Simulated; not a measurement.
The cell is COD entry 1527406, as deposited and not checked against the literature; nothing was relaxed.

An input for CmBi: DFT, PBE, all-electron LAPW, scalar-relativistic.

```yaml
crystal:
  lattice:
    - [0.0, 3.164, 3.164]
    - [3.164, 0.0, 3.164]
    - [3.164, 3.164, 0.0]
  atoms:
    - { symbol: Cm, position: [0.5, 0.5, 0.5], spin: 7.0 }
    - { symbol: Bi, position: [0.0, 0.0, 0.0] }
magnetization:
  spin_polarized: true
kpoints:
  mp_grid: { grid: [9, 9, 9] }
  band_path:
    path:
      - [0.0, 0.0, 0.0]
      - [0.5, 0.0, 0.5]
      - [0.625, 0.25, 0.625]
      - [0.375, 0.375, 0.75]
      - [0.0, 0.0, 0.0]
      - [0.5, 0.5, 0.5]
      - [0.5, 0.25, 0.75]
      - [0.5, 0.0, 0.5]
    npoints: 8
scf:
  occupations: { method: fermi_dirac, width: 0.05 }
hamiltonian:
  xc: pbe
  pseudopotentials: { kind: all_electron, lapw: { basis_error: 0.00025 } }
output:
  forces: true
  stress: true
  eigenvalues: true
  populations: true
  dos: { projected: true, de: 0.2, e_range: [-14, 8] }
```

Set-up and iterations as logged by the program (the results part is left out, to be predicted):

```
Cm: projections on atomic orbitals take those of the free atom 1s2 2s2 2p6 3s2 3p6 3d10 4s2 4p6 4d10 4f14 5s2 5p6 5d10 5f7 6s2 6p6 6d1 7s2, of charge +0.00 (hamiltonian.pseudopotentials.projection_atoms)
Bi: projections on atomic orbitals take those of the free atom 1s2 2s2 2p6 3s2 3p6 3d10 4s2 4p6 4d10 4f14 5s2 5p6 5d10 6s2 6p3, of charge +0.00 (hamiltonian.pseudopotentials.projection_atoms)
LAPW: plane waves up to 8.080 Å⁻¹, error target 2.5e-4 eV per atom; small_component_spin mean_spin; Bi in spheres of 1.530 Å, 37 of its electrons in bands, Dirac shells []; Cm in spheres of 1.634 Å, 34 of its electrons in bands, Dirac shells []
Engine: dft
Pseudopotentials: kind: all_electron
Pseudopotential: Cm, LAPW, valence charge 34, Koelling and Harmon's equation, gaussian nucleus
Pseudopotential: Bi, LAPW, valence charge 37, Koelling and Harmon's equation, gaussian nucleus
Functional definition: PBE
  parameter kappa = 0.804
  parameter beta = 0.06672455060314922
  exchange = pbe_x(kappa = kappa, mu = beta*pi^2/3)
  correlation = pbe_c(beta = beta)
Crystal: 2 atoms, lattice volume = 63.349 Å³
Basis set: ecut = 248.7330058139031 eV, 537 PW (Γ), exchange–correlation at level 2
Bands: 47, of which v1, the nominal top of the filled ones, is band 36 counted from 1 (35 counted from 0)
Symmetry: 48 space group operations
Space group: Fm-3m (ITA 225), of the structure as read, at distance tolerance 4.0e-5 Å
Magnetic group: BNS 225.116 (UNI 1618), of the structure as read, at distance tolerance 4.0e-5 Å
k-points: 35 of 729
Non-local potential: Cm, projectors of the file, none
Non-local potential: Bi, projectors of the file, none
Initial density: superposition of atomic densities (chi_scale 0.1, normalization cell)
Starting moments: Σ|m| = 7 μB on 1 of 2 sites
Initial wavefunctions: plane waves of lowest kinetic energy (no species holds an atomic orbital)
Functional: x = pbe(κ = 0.804, μ = 0.2195149727645171), c = pbe(β = 0.06672455060314922)
iter 1 solved again at ethr=4.87e-4 eV; its pass at ethr=1.00e-1 eV (dr2=3.46e-1 eV) is discarded
SCF iter   1: F=—  HF=-1434690.395727 eV  |F-HF|=—  |Δ(HF+E_count)|=         —  Δρ=9.14e-3 (↑7.23e-3 ↓9.14e-3)  dr2=3.46e-1  dr2_m=9.88e-4  β_m=0.30  ethr=4.87e-4  ⟨swp⟩=2.3  Hψ=20131  notcnv=0
Mixer restart at iter 1: flushing history
SCF iter   2: F=—  HF=-1434690.364850 eV  |F-HF|=—  |Δ(HF+E_count)|=   3.09e-2  Δρ=5.49e-3 (↑4.08e-3 ↓5.49e-3)  dr2=9.77e-2  dr2_m=6.21e-4  β_m=0.47  ethr=4.87e-4  ⟨swp⟩=2.0  Hψ=9987  notcnv=0
iter 3 solved again at ethr=8.86e-6 eV; its pass at ethr=1.38e-4 eV (dr2=6.29e-3 eV) is discarded
SCF iter   3: F=—  HF=-1434690.405126 eV  |F-HF|=—  |Δ(HF+E_count)|=   4.03e-2  Δρ=1.62e-3 (↑1.09e-3 ↓1.62e-3)  dr2=6.29e-3  dr2_m=1.30e-4  β_m=0.52  ethr=8.86e-6  ⟨swp⟩=2.0  Hψ=16522  notcnv=0
SCF iter   4: F=—  HF=-1434690.416064 eV  |F-HF|=—  |Δ(HF+E_count)|=         —  Δρ=4.99e-4 (↑2.94e-4 ↓4.99e-4)  dr2=2.65e-4  dr2_m=3.65e-5  β_m=0.52  ethr=8.85e-6  ⟨swp⟩=2.9  Hψ=9699  notcnv=0
Mixer restart at iter 4: flushing history
the basis was enlarged: its passes take 1.6 MiB over the memory plan, 2 of 2 planned eigensolver slots
SCF iter   5: F=—  HF=-1434690.420585 eV  |F-HF|=—  |Δ(HF+E_count)|=   4.52e-3  Δρ=2.95e-4 (↑1.72e-4 ↓2.95e-4)  dr2=7.80e-5  dr2_m=1.94e-5  β_m=0.76  ethr=3.73e-7  ⟨swp⟩=3.0  Hψ=10061  notcnv=0
SCF iter   6: F=—  HF=-1434690.422751 eV  |F-HF|=—  |Δ(HF+E_count)|=   2.17e-3  Δρ=1.98e-4 (↑4.53e-5 ↓1.98e-4)  dr2=4.01e-5  dr2_m=6.71e-6  β_m=0.88  ethr=1.10e-7  ⟨swp⟩=3.0  Hψ=10118  notcnv=0
SCF iter   7: F=—  HF=-1434690.424145 eV  |F-HF|=—  |Δ(HF+E_count)|=   1.39e-3  Δρ=6.98e-5 (↑2.11e-5 ↓6.98e-5)  dr2=6.71e-6  dr2_m=8.53e-7  β_m=0.91  ethr=5.65e-8  ⟨swp⟩=3.1  Hψ=10256  notcnv=0
SCF iter   8: F=—  HF=-1434690.424161 eV  |F-HF|=—  |Δ(HF+E_count)|=   1.59e-5  Δρ=2.00e-5 (↑2.00e-5 ↓1.56e-5)  dr2=2.98e-7  dr2_m=1.18e-7  β_m=0.85  ethr=9.45e-9  ⟨swp⟩=2.8  Hψ=9694  notcnv=0
SCF iter   9: F=—  HF=-1434690.424161 eV  |F-HF|=—  |Δ(HF+E_count)|=   2.19e-7  Δρ=8.20e-6 (↑1.87e-6 ↓8.20e-6)  dr2=6.37e-8  dr2_m=1.37e-8  β_m=0.71  ethr=4.19e-10  ⟨swp⟩=3.0  Hψ=10231  notcnv=0
SCF iter  10: F=—  HF=-1434690.424160 eV  |F-HF|=—  |Δ(HF+E_count)|=   2.07e-7  Δρ=2.82e-6 (↑2.08e-6 ↓2.82e-6)  dr2=1.44e-9  dr2_m=3.36e-9  β_m=0.74  ethr=8.97e-11  ⟨swp⟩=3.0  Hψ=10025  notcnv=0
SCF iter  11: F=-1434690.424160 eV  HF=-1434690.424160 eV  |F-HF|=2.56e-9  |Δ(HF+E_count)|=   3.42e-8  Δρ=1.16e-6 (↑1.16e-6 ↓1.02e-6)  dr2=6.43e-11  dr2_m=6.73e-10  ethr=7.66e-12 (applied; sched 2.02e-12)  ⟨swp⟩=3.0  Hψ=10239  notcnv=0
```

Semilocal functionals without a Hubbard term describe localised f shells poorly; where the shell is localised, the real material differs.

(1) What pressure will this run report?

(2) What moment will the cell end with?

(3) Is there a band gap?

Answers

(1) 3.40 GPa (positive in compression).

(2) 6.97 μB.

(3) none: bands cross the Fermi level, a metal.

Cost: the run behind this (2 atoms in its input) took 2.6 min of wall time on one thread (processor not recorded). The program was a development build.
